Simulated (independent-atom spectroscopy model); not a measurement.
Calculated thin-foil intensities (RBEB ionisation, xraylib yields and rates) for an ideal detector. Only a fixed set of main lines is modelled (Kα, Kβ; from Sc Lℓ, Lη, Lα, Lβ1-4,6,15, Lγ1-3; from Gd Mα and Mβ, which are rough), and Siegbahn partners within 80 eV are merged at their weighted mean. Lines under 0.5 % are left out. Conditions: 200 keV beam, spectrum up to 40 keV.

Q: Which composition gives this spectrum?

```tsv
energy (keV)	relative intensity
0.615	1.1
0.704	10.0
0.718	2.9
0.792	0.57
1.709	94.0
1.766	29.4
2.307	100.0
2.464	6.2
6.400	13.6
7.058	1.8
7.173	2.4
8.140	51.8
8.428	0.59
9.213	4.1
9.316	0.57
9.343	21.8
9.488	5.2
9.651	9.1
10.895	4.0
11.251	2.3
```

In this model the signal per atom, relative to the largest, is 0.581 for the peak at 6.400, 1.00 for the peak at 1.709, 0.532 for the peak at 2.307.

A. Ta₃FeS₆
B. Ta₄FeS₈
C. Ta₉Fe₂S₆
D. Ta₂FeS₁₀

A: B. Assignments: 0.615 Fe Lℓ, 0.704 Fe Lα1,2, 0.718 Fe Lβ1, 0.792 Fe Lβ3,4, 1.709 Ta Mα1,2, 1.766 Ta Mβ, 2.307 S Kα1,2, 2.464 S Kβ1,3, 6.400 Fe Kα1,2, 7.058 Fe Kβ1,3, 7.173 Ta Lℓ, 8.140 Ta Lα1,2, 8.428 Ta Lη, 9.213 Ta Lβ4, 9.316 Ta Lβ6, 9.343 Ta Lβ1, 9.488 Ta Lβ3, 9.651 Ta Lβ2,15, 10.895 Ta Lγ1, 11.251 Ta Lγ2,3. Intensity over signal per atom gives Fe 13.6/0.581 ≈ 23, Ta 94.0/1.00 ≈ 94, S 100.0/0.532 ≈ 190, in the ratio 1 : 4 : 8.
